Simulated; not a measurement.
**PaSi2 in the AlB2-type structure**

The computed numbers are results of PBEsol, scalar-relativistic (collinear spin) in a plane-wave PAW code at 420 eV, Γ-centred 10×10×8 mesh, 0.05 eV Gaussian smearing. The datasets are the program's generated set soft_2.

```
Pa Si
1.0
     4.01506    0.00000    0.00000
    -2.00753    3.47714    0.00000
     0.00000    0.00000    3.89044
Pa Si
1 2
Direct
  0.00000 0.00000 0.00000
  0.33333 0.66667 0.50000
  0.66667 0.33333 0.50000
```

The cell came from substitution into a structure type; whether the compound takes it is for experiment to say.

Magnetic state: non-magnetic, site spin moments none.

The run above is the reference. The same cell was run again with other input settings; several of them aren't fit for production, so the rows show the settings' effect and aren't properties of the material.

```tsv
keys changed	outcome	ΔE (meV/atom)	P (GPa)	gap on the mesh (eV)	cell moment (μB)	largest force component (eV/Å)	SCF iterations	rough core-seconds	new warnings
none (reference)	converged	0.0	0.0	metal	0.00	0.000	–	–	–
scf.occupations.width: 0.05 → null; scf.occupations.method: "gaussian" → "tetrahedron"; accuracy: "high"	converged	1.3	0.0	metal	0.00	0.000	21	22	band table not solved further; tetrahedron derivatives may miss energy slope
basis.ecutwfc: 420 → "250 eV"; crystal.symmetry: {"detect": false}	converged	157.1	0.0	metal	0.00	0.000	12	70	cutoff below recommended
basis.xc_grid: 2; hamiltonian.hubbard: {"sites": [{"species": "Pa", "l": "f", "u_eff": 1.0}], "double_counting": "fll"}	converged	–	0.3	metal	0.00	0.000	22	30	filled band counts differ across k points
scf.initial_density.chi_scale: 0.3	converged	0.0	0.0	metal	0.00	0.000	11	13	–
scf.algorithm: "density_mixing"	converged	0.0	0.0	metal	0.00	0.000	11	15	–
```

ΔE is the energy with the smearing extrapolated to zero. It is left out where the change alters the Hamiltonian or the spin treatment. The varied runs start from atomic densities (corrected by the program's trained start where that serves), with the default search for lower states unless a row changes it.

Q: What happens with these changes: hamiltonian.dispersion: "d3bjatm"?

A: outcome converged, P (GPa) -3.9, gap on the mesh (eV) metal, cell moment (μB) 0.00, largest force component (eV/Å) 0.000, SCF iterations 11, rough core-seconds 16.

Changing scf.initial_density.chi_scale only steers the path to self-consistency, so the energy stays within 0.5 meV/atom.

Changing scf.algorithm only steers the path to self-consistency, so the energy stays within 0.5 meV/atom.

The pair part of a dispersion correction pulls inward (a three-body part mostly pushes out), and in metals and ionic crystals with large ions it often overbinds.

1 further run (cut off, refused for memory, with changed atoms or starts, or in doubt) is left out.

Of the reference: Spin–orbit coupling, which matters for such heavy elements, is left out. The run wasn't fully tested for a lower electronic state. The starting moments died out; a magnetic state reached from other starts isn't excluded.
